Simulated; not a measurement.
Sensitivity of the gradients in Sb2Pt to the input

Cell: a structure deposited in the COD (the entry's cell lengths or inner coordinates differ somewhat from later room-temperature determinations), taken as it stands.

Space group Pa-3 (No. 205); a = 6.4400 Å.

```
site  Wyckoff  site symmetry       x       y       z
  Sb       8c            .3.  0.3750  0.3750  0.3750
  Pt       4a           .-3.  0.0000  0.0000  0.0000
```

One atom of each set is listed.

Reference run. The numbers come from a DFT calculation (PBE, plane waves and PAW, scalar-relativistic, 420 eV cutoff, Γ-centred 5×5×5 k-points, Fermi–Dirac smearing 0.05 eV).

Problem. The input is changed as follows: `scf.occupations.method`: fermi_dirac → cold; `scf.occupations.width`: 0.05 → 0.2; `hamiltonian.xc`: pbe → lda. What happens to V_zz (10²¹ V/m²) and η?

Solution. 

```csv
site,V_zz reference,η reference,V_zz changed,η changed
Sb,6.33,0.00,6.59,0.00
Pt,-6.99,0.00,-7.18,0.00
```

The largest change of V_zz is on Sb, from 6.33 to 6.59. In per cent, |V_zz| changes by +4 on Sb, +3 on Pt (all sites that start above 2). SCF iterations: 7 and 7. In the changed run the smearing of 0.20 eV is wide against a gap of 0.0 eV, yet the gradients stay close to the reference.

On the reference run: At this cell the PBE pressure is 6 GPa, so with PBE the cell would grow if it were relaxed. With no gap above 0.1 eV, as in a metal, the gradients can converge slowly in k. Spin–orbit coupling is left out, which by the program's warning shifts gradients at and beside heavy atoms such as Pt by some per cent, and by up to a factor of two. With these PAW files V_zz is typically within 2 to 3 % of all-electron values, but misses above 10 % occur on Sb.

Timing: two timed runs behind this (inputs of 12 atoms) took 26 s of wall time each, on one thread of Arm Neoverse V2. Launch command: `dft run input.yaml --threads 1 --pin off --max-ram 3072MiB --backend cpu --events-out ev --progress --plain --runs-dir out`. The hosts were shared with other jobs. The program was a development build.
